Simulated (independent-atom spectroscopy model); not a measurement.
X-ray reflectivity of Sn / La₂O₃ / AlN / MgO

Calculated: specular X-ray reflectivity by Parratt recursion with Névot-Croce roughness and Henke factors; no beam divergence or background; θ is the grazing angle of incidence, not 2θ. Photon energy 6930.3 eV; layers from the top.

| layer | density (g/cm³) | thickness (nm) | roughness of its top (nm) |
| --- | --- | --- | --- |
| Sn | 6.96 | 7.34 | 0.84 |
| La₂O₃ | 5.87 | 1.66 | 0.55 |
| AlN | 2.97 | 6.82 | 0.55 |
| MgO | 3.58 | substrate | 0.97 |

| θ (°) | log₁₀ R |
| --- | --- |
| 0.1 | -0.03 |
| 0.15 | -0.05 |
| 0.2 | -0.08 |
| 0.25 | -0.11 |
| 0.3 | -0.17 |
| 0.35 | -0.39 |
| 0.4 | -0.48 |
| 0.45 | -0.65 |
| 0.5 | -0.89 |
| 0.55 | -1.22 |
| 0.6 | -1.63 |
| 0.65 | -2.07 |
| 0.7 | -2.50 |
| 0.75 | -2.80 |
| 0.8 | -2.85 |
| 0.85 | -2.75 |
| 0.9 | -2.66 |
| 0.95 | -2.64 |
| 1 | -2.71 |
| 1.05 | -2.87 |
| 1.1 | -3.11 |
| 1.15 | -3.46 |
| 1.2 | -3.88 |
| 1.25 | -4.25 |
| 1.3 | -4.32 |
| 1.35 | -4.24 |
| 1.4 | -4.20 |
| 1.45 | -4.19 |
| 1.5 | -4.23 |
| 1.55 | -4.30 |
| 1.6 | -4.43 |
| 1.65 | -4.64 |
| 1.7 | -4.94 |
| 1.75 | -5.34 |
| 1.8 | -5.64 |
| 1.85 | -5.55 |
| 1.9 | -5.39 |
| 1.95 | -5.33 |
| 2 | -5.37 |
| 2.05 | -5.49 |

The reflectivity stays below one half from 0.35° on. Away from its ends the grid shows 3 minima deeper than 0.02 in log₁₀ R, and log₁₀ R is -5.5 at 2.05°.
